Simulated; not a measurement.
A starting guess for T-carbon, a low-density carbon network of linked C₄ tetrahedra (not diamond):

```xyz
8
Lattice="0.0000 3.7600 3.7600 3.7600 0.0000 3.7600 3.7600 3.7600 0.0000" Properties=species:S:1:pos:R:3 pbc="T T T"
C      3.2291     4.2909     3.2291
C      5.1091     6.1709     6.1709
C      3.2291     3.2291     4.2909
C      6.1709     5.1091     6.1709
C      4.2909     4.2909     4.2909
C      5.1091     5.1091     5.1091
C      4.2909     3.2291     3.2291
C      6.1709     6.1709     5.1091
```

Task: What pressure and largest force component does DFT-PBEsol with PAW potentials find here?

Result: -2.1 GPa and 0.12 eV/Å.

Task: Cell and atoms are relaxed under the start's symmetry. What changes?

Result: The volume shrinks by 1.2 % and the energy changes by -1 meV/atom; space group Fd-3m. Structure at the end of this first relaxation, on a 6×6×6 k-mesh:
```xyz
8
Lattice="0.0000 3.7450 3.7450 3.7450 0.0000 3.7450 3.7450 3.7450 0.0000" Properties=species:S:1:pos:R:3 pbc="T T T"
C      3.2166     4.2734     3.2166
C      5.0891     6.1459     6.1459
C      3.2166     3.2166     4.2734
C      6.1459     5.0891     6.1459
C      4.2734     4.2734     4.2734
C      5.0891     5.0891     5.0891
C      4.2734     3.2166     3.2166
C      6.1459     6.1459     5.0891
```

The start of the workflow was typed in or built on a structure type. It shares its space group with diamond, but each diamond site is replaced by a tetrahedron of four atoms. The PBEsol relaxation kept the symmetry of its start; its stability against distortions is not shown here.

Potentials: the later of the program's two PAW sets.
